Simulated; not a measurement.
**TiAl3-type PaIr3**

Level of theory: DFT, PBEsol, scalar-relativistic, collinear spin; plane waves to 420 eV with PAW datasets, Γ-centred 10×10×10 mesh, 0.05 eV Gaussian smearing; PAW files: the program's generated set soft_2.

```
Pa Ir
1.0
    -2.02385    2.02385    4.06211
     2.02385   -2.02385    4.06211
     2.02385    2.02385   -4.06211
Pa Ir
1 3
Direct
  0.00000 0.00000 0.00000
  0.50000 0.50000 0.00000
  0.75000 0.25000 0.50000
  0.25000 0.75000 0.50000
```

This is a trial structure; measured cells of the compound in the Crystallography Open Database are in space group Pm-3m.

Magnetic state: non-magnetic, site spin moments none.

The cell is relaxed to zero pressure at this level.

Path: Γ–X–P–N–Γ–M–S | S0–Γ | X–R | G–M, with Γ = (0.000, 0.000, 0.000), X = (0.000, 0.000, 0.500), P = (0.250, 0.250, 0.250), N = (0.000, 0.500, 0.000), M = (0.500, 0.500, -0.500), S = (0.312, 0.688, -0.312), S0 = (-0.312, 0.312, 0.312), R = (-0.124, 0.124, 0.500), G = (0.500, 0.500, -0.124) in reciprocal vectors of the calculation's cell.

Q: Is it a metal or an insulator, and if it has a gap, where are the band edges on this path?

A: A metal: bands cross the Fermi level.

Levels between -4 and 4 eV from the Fermi level at the path's named points (both spins alike):
| point | below E_F (eV) | above E_F (eV) |
| --- | --- | --- |
| Γ | -3.76 -3.76 -3.15 -3.15 -2.74 -2.56 -2.04 -2.04 -1.12 -0.30 | 0.97 0.97 1.27 1.28 1.32 2.01 2.03 2.03 2.75 3.90 3.90 3.91 |
| X | -3.82 -3.79 -3.26 -3.20 -3.17 -2.71 -2.29 -2.23 -2.00 -1.75 -0.65 | 0.10 0.92 0.95 1.23 1.41 1.80 1.93 2.36 2.70 2.74 3.12 3.56 |
| P | -3.57 -3.57 -3.17 -3.14 -2.97 -2.59 -2.59 -1.66 -1.49 -0.81 -0.66 -0.66 -0.15 | 1.39 1.39 1.53 1.53 1.53 2.08 2.54 3.19 3.19 3.61 3.61 |
| N | -3.86 -3.80 -3.54 -3.43 -3.05 -2.89 -2.37 -2.14 -1.48 -1.23 -0.01 | 0.11 0.49 1.22 1.88 1.89 2.07 2.09 2.21 2.37 2.77 |
| M | -2.62 -1.96 -1.96 -1.29 -0.49 -0.38 -0.38 | 0.30 0.96 0.96 1.26 1.45 1.95 1.98 1.98 2.33 |
| S and S0 | -3.91 -3.30 -3.17 -3.07 -2.52 -1.84 -1.73 -1.57 -1.26 -0.44 -0.21 | 0.74 1.80 1.84 1.94 2.02 2.05 2.19 2.51 3.01 |
| R and G | -3.78 -3.32 -3.15 -2.73 -2.53 -2.34 -1.30 -1.21 -1.00 -0.29 | 0.78 1.02 1.33 1.55 1.90 2.14 2.21 2.26 2.36 3.12 |

For elements this heavy, spin–orbit coupling would shift levels and gaps; it isn't included here. The run wasn't fully tested for a lower electronic state. The starting moments died out; a magnetic state reached from other starts isn't excluded.

Time and hardware: the run behind this (4 atoms in its input, 2 SCF iterations) took 32 s of wall time on 4 threads (processor not recorded). The program was a development build.
